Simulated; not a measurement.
Data:

Mo$_{2}$N:
```yaml
crystal:
  lattice:
    - [-2.10689, 2.10689, 3.97561]
    - [2.10689, -2.10689, 3.97561]
    - [2.10689, 2.10689, -3.97561]
  atoms:
    - { symbol: Mo, position: [0.98927, 0.48927, 0.50000] }
    - { symbol: Mo, position: [0.23927, 0.23927, 0.00000] }
    - { symbol: Mo, position: [0.76073, 0.76073, 0.00000] }
    - { symbol: Mo, position: [0.51073, 0.01073, 0.50000] }
    - { symbol: N, position: [0.25000, 0.75000, 0.50000] }
    - { symbol: N, position: [0.50000, 0.50000, 0.00000] }
```

This is the PBEsol-relaxed structure.

Question: All from PBEsol (plane waves, PAW), unless another level is named. Predict the electronic character.

Answer: metallic (no gap).

Question: Predict the density of states at the Fermi level.

Answer: 0.78 states/eV per atom (mean over ±0.08 eV).

Question: Predict the gap with spin–orbit coupling.

Answer: none (metallic).

Space group I4_1/amd (anti-anatase). The workflow started from a Materials Project entry (that database holds measured and hypothetical structures alike); the Crystallography Open Database files this formula in space group No. 141, but the cells were not matched. Whether it is the stable phase at ambient conditions was not checked. The cell was relaxed with PBEsol under the symmetry of its start; phonons show weakly imaginary modes. No spin polarisation was allowed. Spin–orbit coupling is left out wherever it is not named.

Potentials: the earlier of the program's two PAW sets. The files were generated under PBE; for other functionals the program regenerates the frozen cores, and for LDA and PBEsol the local potential too.
